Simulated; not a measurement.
Here is the system:

Relaxed Cu (space group P6_3/mmc):

```
Cu
1.0
    2.48269     0.00000     0.00000
   -1.24135     2.15008     0.00000
    0.00000     0.00000    16.31835
Cu
8
Cartesian
  0.00000   0.00000   0.00000
  0.00000   0.00000   8.15918
  0.00000   0.00000   4.07959
  0.00000   0.00000  12.23876
  0.00000   1.43338   2.03979
  0.00000   1.43338  10.19897
  1.24135   0.71669   6.11938
  1.24135   0.71669  14.27856
```

A phonon eigenvector at A = (0.0, 0.0, 0.5) is frozen into this cell: atom i moves by Q times the vector below, so Q is the largest atomic displacement, in Å. The cell is held. It is one choice among 4 degenerate patterns. (q is in reciprocal vectors of the primitive cell; the cell shown is doubled to hold the pattern.)

```
atom      x       y      z
----  -----  ------  -----
Cu1   0.000  -0.021  0.000
Cu2   0.000   0.021  0.000
Cu3   0.000  -1.000  0.000
Cu4   0.000   1.000  0.000
Cu5   0.000   0.714  0.000
Cu6   0.000  -0.714  0.000
Cu7   0.000   0.684  0.000
Cu8   0.000  -0.684  0.000
```

Computed with LDA (plane waves to 420 eV, PAW, scalar-relativistic). k mesh 21×21×3 (Γ-centred), Fermi-Dirac smearing 0.05 eV. Energies are smeared free energies. With partly filled bands, energies and forces of such displacements shift with the k mesh and the smearing. Cu is run without spin polarisation. Cu was relaxed with its symmetry unable to fall. This structure of Cu comes from the Materials Project and wasn't matched to a measured cell, so whether it has been observed is unchecked; the measured ambient cells at hand have space group No. 225. The zero of ΔE is the undisplaced structure.

The scan covers Q from -0.180 to 0.180 Å in 13 points.

Problem. Which space group does the distorted structure have?

Solution. Cm (No. 8), lowered from P6_3/mmc.

Problem. What is the energy change at Q = 0.180 Å?

Solution. 174 meV/cell.

Problem. What harmonic wavenumber does the curvature at Q = 0 give?

Solution. 108 cm⁻¹.

(A displaced cell: forces are minus the slopes of the energy, force constants its curvatures, and phonons follow from these.)
